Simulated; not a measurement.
An input:

Input:
```yaml
crystal:
  lattice:
    - [3.1751487962, 1.8331730122, 4.1539165122]
    - [-3.1751487962, 1.8331730122, 4.1539165122]
    - [0.0, -3.6663460244, 4.1539165122]
  atoms:
    - { symbol: Cs, position: [0.0, 0.0, 0.0] }
    - { symbol: I, position: [0.5, 0.5, 0.5] }
    - { symbol: Cl, position: [0.7054377335, 0.7054377335, 0.7054377335] }
    - { symbol: Cl, position: [0.2945622665, 0.2945622665, 0.2945622665] }
kpoints:
  mp_grid: { grid: [5, 5, 5] }
hamiltonian:
  xc: r2scan
  pseudopotentials: { kind: paw }
scf:
  occupations: { method: fixed }
output:
  optics: { e_range: [0.0, 15.0], de: 0.05, sigma: 0.1, bands: { spectra_wanted_up_to: 12 eV } }
```

How many symmetry operations and irreducible k-points will the run report?

12 operations, 19 of 125 k-points.

With a cutoff of 500 eV, how many plane waves at Γ?

3687.

It took around 2.9 core-minutes (rough) on shared server cores.

Space group R-3m. The first step of the workflow began from a Materials Project structure, measured or hypothetical; the Crystallography Open Database files this formula in space group No. 166, but the cells were not matched. Its standing as an ambient phase is unchecked. The cell was relaxed with r²SCAN under the symmetry of its start; its stability against distortions is not shown here. Spin–orbit coupling is left out wherever it is not named.

Potentials: the later of the program's two PAW sets.

The program is a plane-wave DFT code.
